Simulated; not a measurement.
Input file of a DFT run on CmC2 with the program:

```yaml
crystal:
  lattice:
    - [0.0, 2.7057200777, 2.7057200777]
    - [2.7057200777, 0.0, 2.7057200777]
    - [2.7057200777, 2.7057200777, 0.0]
  atoms:
    - { symbol: Cm, position: [0.0, 0.0, 0.0], spin: 5.55 }
    - { symbol: C, position: [0.25, 0.25, 0.25] }
    - { symbol: C, position: [0.75, 0.75, 0.75] }
basis:
  ecutwfc: 420
  ecutrho_ratio: 4
kpoints:
  mp_grid: { grid: [10, 10, 10] }
hamiltonian:
  xc: pbesol
scf:
  occupations: { method: gaussian, width: 0.05 }
output:
  forces: true
  stress: true
  eigenvalues: true
  populations: true
magnetization:
  spin_polarized: true
```

The structure was built from a prototype; whether the compound forms in it isn't claimed.

Task: Predict the main results.

Result: Pressure -9.8 GPa, gap on the mesh zero (metallic), site spin moments Cm 4.82; C -0.33 μB (PBEsol, scalar-relativistic).

The output:

```
Pseudopotentials: kind: paw
Pseudopotential: Cm, paw, valence charge 18, recommended cutoff 420 eV (normal), Cm.paw
Pseudopotential: C, paw, valence charge 4, recommended cutoff 420 eV (normal), C.paw
Crystal: 3 atoms, lattice volume = 39.617 Å³
Basis set: ecut = 420 eV, 749 PW (Γ), exchange–correlation on 54×54×54 points (8 copies of the dense FFT grid, shifted against one another)
Bands: 20, of which v1, the nominal top of the filled ones, is band 13 counted from 1 (12 counted from 0)
Symmetry: 48 space group operations
Space group: Fm-3m (ITA 225), of the structure as read, at distance tolerance 3.4e-5 Å
Magnetic group: BNS 225.116 (UNI 1618), of the structure as read, at distance tolerance 3.4e-5 Å
k-points: 47 of 1000
Initial density: superposition of atomic densities (chi_scale 0.1, normalization cell, long waves kept (reshape's long-wave potential 0.00 eV rms))
Starting moments: Σ|m| = 5.55 μB on 1 of 3 sites
Initial wavefunctions: pseudopotential atomic-orbital guess
Functional: x = pbesol(κ = 0.804, μ = 0.12346), c = pbesol(β = 0.046)
```

```
SCF iter   1: F=—  HF=-16483.892248 eV  |F-HF|=—  |Δ(HF+E_count)|=         —  Δρ=1.09e-1 (↑1.09e-1 ↓6.97e-2)  dr2=9.18e-1  dr2_m=2.73e0  M=4.692 μB ∫|m|=5.555 μB
Mixer restart at iter 1: flushing history
SCF iter   2: F=—  HF=-16483.609720 eV  |F-HF|=—  |Δ(HF+E_count)|=   2.83e-1  Δρ=7.23e-2 (↑7.23e-2 ↓4.82e-2)  dr2=4.63e-1  dr2_m=1.22e0  M=4.668 μB ∫|m|=5.640 μB
SCF iter   3: F=—  HF=-16483.378557 eV  |F-HF|=—  |Δ(HF+E_count)|=   2.31e-1  Δρ=7.72e-3 (↑7.72e-3 ↓7.10e-3)  dr2=4.51e-2  dr2_m=1.24e-2  M=4.507 μB ∫|m|=5.799 μB
SCF iter   4: F=—  HF=-16483.375996 eV  |F-HF|=—  |Δ(HF+E_count)|=         —  Δρ=4.45e-3 (↑4.45e-3 ↓2.89e-3)  dr2=1.51e-2  dr2_m=3.17e-3  M=4.428 μB ∫|m|=5.884 μB
Mixer restart at iter 4: flushing history
SCF iter   5: F=—  HF=-16483.377390 eV  |F-HF|=—  |Δ(HF+E_count)|=   1.39e-3  Δρ=1.75e-3 (↑1.71e-3 ↓1.75e-3)  dr2=6.04e-3  dr2_m=3.89e-4  M=4.409 μB ∫|m|=5.888 μB
SCF iter   6: F=—  HF=-16483.377574 eV  |F-HF|=—  |Δ(HF+E_count)|=   1.85e-4  Δρ=7.68e-4 (↑7.68e-4 ↓6.98e-4)  dr2=1.59e-3  dr2_m=1.12e-5  M=4.398 μB ∫|m|=5.897 μB
SCF iter   7: F=—  HF=-16483.377381 eV  |F-HF|=—  |Δ(HF+E_count)|=   1.93e-4  Δρ=1.02e-3 (↑1.02e-3 ↓1.64e-4)  dr2=3.39e-4  dr2_m=1.02e-4  M=4.386 μB ∫|m|=5.893 μB
SCF iter   8: F=—  HF=-16483.377490 eV  |F-HF|=—  |Δ(HF+E_count)|=   1.08e-4  Δρ=3.14e-4 (↑3.14e-4 ↓1.33e-4)  dr2=8.00e-5  dr2_m=3.50e-6  M=4.389 μB ∫|m|=5.893 μB
SCF iter   9: F=—  HF=-16483.377536 eV  |F-HF|=—  |Δ(HF+E_count)|=   4.59e-5  Δρ=5.97e-5 (↑3.49e-5 ↓5.97e-5)  dr2=2.87e-6  dr2_m=3.97e-7  M=4.392 μB ∫|m|=5.895 μB
SCF iter  10: F=—  HF=-16483.377538 eV  |F-HF|=—  |Δ(HF+E_count)|=   2.10e-6  Δρ=1.79e-5 (↑1.79e-5 ↓7.23e-6)  dr2=1.20e-7  dr2_m=4.26e-8  M=4.392 μB ∫|m|=5.895 μB
SCF iter  11: F=—  HF=-16483.377538 eV  |F-HF|=—  |Δ(HF+E_count)|=   2.36e-7  Δρ=3.22e-6 (↑2.47e-6 ↓3.22e-6)  dr2=2.05e-9  dr2_m=2.25e-9  M=4.392 μB ∫|m|=5.895 μB
SCF iter  12: F=-16483.377538 eV  HF=-16483.377538 eV  |F-HF|=3.10e-8  |Δ(HF+E_count)|=   1.09e-8  Δρ=4.60e-6 (↑4.60e-6 ↓3.98e-6)  dr2=3.56e-8  dr2_m=4.68e-11  M=4.392 μB ∫|m|=5.895 μB
```

```
SCF 1 converged in 12 iterations: F = -16483.377538 eV  dr2 = 3.56e-8
SCF converged after 12 iterations
Magnetization: 4.3922 μB (15.1961 up, 10.8039 down)
Absolute magnetization: 5.8948 μB (∫|ρ↑−ρ↓|, with the PAW one-centre terms)
Per-site moments (μB) at R_I (Å): [(4.81510, 0.96658), (-0.32902, 0.96658), (-0.32902, 0.96658)]
Free energy (F): -16483.377538 eV
E sigma→0 (E₀):  -16483.376389 eV
Entropy (-TS):   -0.002298 eV (-0.766 meV/atom)
Fermi energy:    13.831791 eV
--- Forces (eV/Å), atoms counted from 1 ---
  atom   1  Cm     0.00000000     0.00000000     0.00000000
  atom   2  C      0.00000000     0.00000000     0.00000000
  atom   3  C      0.00000000     0.00000000     0.00000000
--- Stress (GPa, compression-positive) ---
       -9.760957       0.000000       0.000000
        0.000000      -9.760957       0.000000
        0.000000       0.000000      -9.760957
  P = ⅓ Tr σ = -9.7610 GPa (-97.610 kbar)
--- Löwdin populations: 3 sites ---
  site symbol       q [e]    m [muB]
     0     Cm     18.0230     5.2729
     1      C      3.9702    -0.4392
     2      C      3.9702    -0.4392
```

Without a U the 5f levels of Cm lie too near the Fermi level, so their share of the states there, and what hangs on it, is overstated. No spin–orbit coupling, a notable omission for heavy elements. Site moments are of spin, integrated over atomic spheres. No antiparallel order was tried.

A lower state of the open shells can't be excluded.

Of two timed runs behind this (inputs of 3 atoms), the shorter needed 2.3 s of wall time and the longer 2.6 s, on 4 threads (processor not recorded). Among them: PBEsol single point, 2.3 s. The program was a development build.
